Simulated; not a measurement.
The relaxed structure here is a generated cell of TiC: the first start was made by placing the elements on the sites of a structure type, and the end was not matched to a known phase here, so it may be hypothetical. Known forms of TiC include space group No. 225.

The end point of a relaxation of TiC. Space group Fd-3m (No. 227), AFLOW prototype AB_cF16_227_a_b (B32, as in NaTl). Computed with r2SCAN (plane waves to 500 eV, PAW, scalar-relativistic).

```cif
data_C2Ti2
_chemical_formula_sum 'Ti2 C2'
_space_group_name_H-M_alt 'P 1'
_space_group_IT_number 1
_cell_length_a 3.87630
_cell_length_b 3.87630
_cell_length_c 3.87630
_cell_angle_alpha 60.000
_cell_angle_beta 60.000
_cell_angle_gamma 60.000
loop_
_space_group_symop_operation_xyz
  'x, y, z'
loop_
_atom_site_label
_atom_site_type_symbol
_atom_site_fract_x
_atom_site_fract_y
_atom_site_fract_z
_atom_site_occupancy
Ti1 Ti 0.75000 0.75000 0.75000 1
Ti2 Ti 0.50000 0.50000 0.50000 1
C1 C 0.00000 0.00000 0.00000 1
C2 C 0.25000 0.25000 0.25000 1
```

Volume per atom: 10.30 Å³
Band gap: zero (metallic)
Density of states at the Fermi level: about 0.72 states/eV/atom (0.05 eV Fermi–Dirac broadening, 15×15×15 k-mesh)
Shortest distances: Ti–Ti 2.37 Å; C–Ti 2.37 Å; C–C 2.37 Å
k-mesh: 15×15×15

No spin polarisation in the result.

The run could not lower the symmetry of its start; a shaken copy of this end point relaxes with r2SCAN to C2/m (No. 12), 2.25 eV/atom lower.
